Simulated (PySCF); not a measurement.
# C5H9N (SMILES CN1CC=CC1): properties at several levels of theory

```tsv
quantity	value	level	conditions
dipole moment	0.43 D	PBE/def2-TZVP, PySCF	[1]
dipole moment	0.47 D	r2SCAN/def2-TZVP, PySCF	[1]
highest occupied level	-4.53 eV	PBE/def2-TZVP, PySCF	[1]
highest occupied level	-4.75 eV	r2SCAN/def2-TZVP, PySCF	[1]
mean static polarisability	68.9 bohr³	PBE/def2-TZVP, PySCF	[1]
mean static polarisability	67.6 bohr³	r2SCAN/def2-TZVP, PySCF	[1]
orbital gap	3.90 eV	PBE/def2-TZVP, PySCF	[1]
orbital gap	4.36 eV	r2SCAN/def2-TZVP, PySCF	[1]
```

[1] gas phase, geometry B3LYP-D3(BJ)/def2-SVP.

Read each number with its level of theory.
